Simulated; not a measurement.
Relaxation: Cs$_{2}$Pd$_{3}$Se$_{4}$

The input file (plane waves):

```yaml
crystal:
  lattice:
    - [3.233312, 0.0, 5.471594]
    - [3.234601, -7.226949, 0.0]
    - [3.23589, 0.0, -5.471594]
  atoms:
    - { symbol: Se, position: [0.557, 0.214, 0.22] }
    - { symbol: Se, position: [0.229, 0.214, 0.566] }
    - { symbol: Se, position: [0.443, 0.786, 0.78] }
    - { symbol: Se, position: [0.771, 0.786, 0.434] }
    - { symbol: Cs, position: [0.163, 0.674, 0.163] }
    - { symbol: Cs, position: [0.837, 0.326, 0.837] }
    - { symbol: Pd, position: [0.5, 0.0, 0.5] }
    - { symbol: Pd, position: [0.0, 0.0, 0.5] }
    - { symbol: Pd, position: [0.5, 0.0, 0.0] }
  symmetry: { tolerance: 0.0003 }
kpoints:
  mp_grid: { grid: [4, 4, 4], shift: [0, 0, 0] }
magnetization:
  spin_polarized: false
scf:
  occupations: { method: gaussian, width: 0.0436 }
  lower_state_search: "off"
hamiltonian:
  pseudopotentials: { kind: paw }
  xc: r2scan
basis:
  ecutwfc: 500
  fft_grid_basis: typed
relax:
  max_steps: 80
output:
  forces: true
  stress: true
  eigenvalues: true
  populations: true
  elf: true
  write_potential: true
  volumetric_format: npy
  dos:
    e_range: [-12, 8]
    de: 0.05
    projected: { site_lists: { Cs: [Cs], Pd: [Pd], Se: [Se] } }
  bader: false
checkpoint:
  read: saved_state
```

Run with:

```bash
dft run input.yaml --threads 2 --pin off --max-ram 3584MiB --backend cpu --events-out ev --progress --plain --runs-dir out
```

Origin of the cell: a known structure type with other elements, at an estimated volume, so it need not be a known compound.

The saved state is a converged single point of the same cell.

Steps:

```csv
step,ΔF (meV/atom),max force component (eV/Å),SCF iterations,step was
1,0.0,1.379,7,accepted
2,-28.7,0.170,6,accepted
3,-29.6,0.033,6,accepted
4,-29.6,0.001,7,accepted
```

Before:

Space group C2/m (No. 12); the run's cell has a = 6.356 Å, b = 7.918 Å, c = 6.357 Å, α = 78.00°, β = 118.82°, γ = 78.00°. Shortest distances: Pd–Se 2.39 Å, Se–Se 3.09 Å, Pd–Pd 3.18 Å.

After:

Space group Fmmm (No. 69); the run's cell has a = 6.356 Å, b = 7.918 Å, c = 6.357 Å, α = 78.00°, β = 118.82°, γ = 78.00°. Shortest distances: Pd–Se 2.46 Å, Pd–Pd 3.18 Å, Se–Se 3.27 Å.

```
CELL_PARAMETERS angstrom
3.23331 0.00000 5.47159
3.23460 -7.22695 0.00000
3.23589 0.00000 -5.47159
ATOMIC_POSITIONS crystal
Se 0.55512 0.22643 0.21841
Se 0.21845 0.22643 0.55516
Se 0.44488 0.77357 0.78159
Se 0.78155 0.77357 0.44484
Cs 0.15614 0.68771 0.15614
Cs 0.84386 0.31229 0.84386
Pd 0.50000 0.00000 0.50000
Pd 0.00000 0.00000 0.50000
Pd 0.50000 0.00000 0.00000
```

* Free energy lowered by: 29.6 meV/atom
* Final pressure: 1.14 GPa
* Relaxation steps listed: 4

Caveats: the SCF threshold is looser than advised for a stress; the relaxation held the start's symmetry, so the end may be a saddle point.

It ran for 2.6 min on 2 threads of Arm Neoverse V2 (shared host), peak memory 1.6 GiB, from a saved density.
